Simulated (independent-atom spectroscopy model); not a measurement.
# Electron backscattering and penetration of Sc₂Ni₂Sn

Material: Sc₂Ni₂Sn, density 6.367 g/cm³ (from a cell in the Crystallography Open Database). Monte Carlo simulation with 6000 electron tracks, free-atom Dirac elastic cross sections and the Joy-Luo stopping power; no straggling, secondaries or channelling.

Beam tilt 70° from the normal.

```
beam (keV)  backscatter coefficient  mean exit energy / beam energy  depth holding 99 % of tracks (nm)  median deposition depth (nm)  radius holding 90 % of exits (nm)
         3                     0.58                            0.78                                 61                            13                                 38
         5                     0.58                            0.80                                130                            31                                 80
         7                     0.59                            0.80                                220                            53                                140
```

Run: 0.44 s of CPU time on 1 thread of Intel(R) Xeon(R) Processor @ 2.60GHz (shared host), peak memory 0.87 GiB.
